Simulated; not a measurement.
Relaxed MgCl$_{2}$ (CdI2 type):

```
MgCl2
1.0
    3.56521     0.00000     0.00000
   -1.78260     3.08756     0.00000
    0.00000     0.00000    11.37844
Mg Cl
2 4
Direct
  0.00000   0.00000   0.00000
  0.00000   0.00000   0.50000
  0.33333   0.66667   0.11970
  0.33333   0.66667   0.61970
  0.66667   0.33333   0.38030
  0.66667   0.33333   0.88030
```

The atoms are displaced by Q × the pattern below (from a DFPT mode at A = (0.0, 0.0, 0.5), largest move 1; Q in Å), at fixed cell. (q is in reciprocal vectors of the primitive cell; the cell shown is doubled to hold the pattern.)

```tsv
atom	x	y	z
Cl3	0.000	0.000	-1.000
Cl4	0.000	0.000	1.000
Cl5	0.000	0.000	-1.000
Cl6	0.000	0.000	1.000
```

Atoms not listed stay in place.

The numbers are results of LDA (plane waves to 420 eV, PAW, scalar-relativistic), not measurements. k mesh 11×11×3 (Γ-centred), Fermi-Dirac smearing 0.05 eV. The energy includes the smearing's −TS. MgCl2 was relaxed with its symmetry unable to fall. ΔE is measured from the undisplaced structure.

The scan covers Q from -0.100 to 0.100 Å in 13 points.

Which space group does the distorted structure have?

P-3m1 (No. 164), the same type in a doubled cell.

What is the energy change at Q = 0.100 Å?

144.8 meV/cell.

What harmonic wavenumber does the curvature at Q = 0 give?

236 cm⁻¹.

(For displaced atoms, the force is minus the slope of the energy, and its curvature is a force constant, which sets phonon frequencies.)
